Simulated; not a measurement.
Consider the following.

NbSnSe:
Space group P4/nmm, origin choice 1 (No. 129); a = 3.8852 Å, b = 3.8852 Å, c = 7.9228 Å, α = 90.00°, β = 90.00°, γ = 90.00°

| atom | site | symmetry | x | y | z |
|---|---|---|---|---|---|
| Nb | 2c | 4mm | 0.5000 | 0.0000 | 0.2772 |
| Sn | 2a | -4m2 | 0.0000 | 0.0000 | 0.0000 |
| Se | 2c | 4mm | 0.0000 | 0.5000 | 0.3800 |

This is the PBEsol-relaxed structure.

All from plane-wave PAW PBEsol, unless another level is named. Predict the bulk modulus (Birch–Murnaghan fit).

118 GPa.

Next, the highest zone-centre frequency?

29.9 meV.

The start of the workflow was typed in or built on a structure type; neither database checked (COD, Materials Project) lists it. Its standing as an ambient phase is unchecked. The PBEsol relaxation kept the symmetry of its start; whether a distortion lowers the energy is not shown. The workflow began spin-polarised and lost its moments. The volume moved by -19 % from the start of the relaxation. Scalar-relativistic: spin–orbit coupling is off unless named, which matters more the heavier the elements.

Potentials: the earlier of the program's two PAW sets. The files were generated under PBE; for other functionals the program regenerates the frozen cores, and for LDA and PBEsol the local potential too.
